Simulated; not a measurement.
Y6FeSb2:
```xyz
9
Lattice="8.2585 0.0000 0.0000 -4.1292 7.1520 0.0000 0.0000 0.0000 4.1897" Properties=species:S:1:pos:R:3 pbc="T T T"
Y      1.9770     0.0000     0.0000
Y      3.1407     5.4399     0.0000
Y     -0.9885     1.7121     0.0000
Y      4.9244     0.0000     2.0949
Y      1.6670     2.8874     2.0949
Y     -2.4622     4.2647     2.0949
Fe     0.0000     0.0000     2.0949
Sb     0.0000     4.7680     0.0000
Sb     4.1292     2.3840     0.0000
```
The run is spin-polarised; directions of the spins, atom by atom: ↓ ↓ ↓ ↓ ↓ ↓ ↑ 0 0.

Relaxed with r²SCAN. Special points in fractions of this cell's reciprocal vectors: Γ (0.000, 0.000, 0.000); M (0.500, 0.000, 0.000); K (0.333, 0.333, 0.000); A (0.000, 0.000, 0.500); L (0.500, 0.000, 0.500); H (0.333, 0.333, 0.500).

### Question
List the band energies nearest the Fermi level at these points for r²SCAN in a plane-wave PAW code.

### Answer
In eV from the Fermi level; about four levels below and three above (degenerate sets whole), none deeper than 8.9 eV; points with the same levels are listed once.

| k | below | above |
|---|---|---|
| Γ ↑ | -1.39 -1.39 -1.08 -0.84 | 0.37 0.37 0.98 |
| M ↑ | -1.19 -0.26 -0.25 -0.08 | 0.64 1.16 1.21 |
| K ↑ | -1.26 -1.26 -0.29 -0.11 -0.11 | 0.72 1.18 1.33 1.33 |
| A ↑ | -0.89 -0.83 -0.83 -0.01 | 0.38 0.38 0.58 0.58 |
| L ↑ | -0.75 -0.46 -0.45 -0.14 | 0.04 0.34 0.38 |
| H ↑ | -2.77 -0.92 -0.42 -0.42 | 0.07 0.26 0.26 |
| Γ ↓ | -1.05 -1.05 -0.95 -0.88 -0.88 | 0.22 0.22 0.71 |
| M ↓ | -1.12 -0.92 -0.84 -0.58 | 0.08 0.15 0.29 |
| K ↓ | -1.12 -1.12 -0.87 -0.87 -0.81 | 0.22 0.22 0.37 |
| A ↓ | -0.71 -0.65 -0.65 -0.17 | 0.36 0.36 0.47 0.47 |
| L ↓ | -0.91 -0.84 -0.57 -0.32 | 0.13 0.24 0.58 |
| H ↓ | -0.88 -0.88 -0.48 -0.29 | 0.10 0.10 0.65 0.65 |

Space group P-62m. The workflow started from an entry of the Crystallography Open Database (COD). Whether it is the stable phase at ambient conditions was not checked. Symmetry was held in the r²SCAN relaxation; whether a distortion lowers the energy is not shown. Magnetic state: ferrimagnetic, not a proven ground state. Other orbital occupations within this spin state were not tried. The spin order keeps the symmetry of the named group. Scalar-relativistic: spin–orbit coupling is off unless named, which matters more the heavier the elements.

Potentials: the later of the program's two PAW sets.
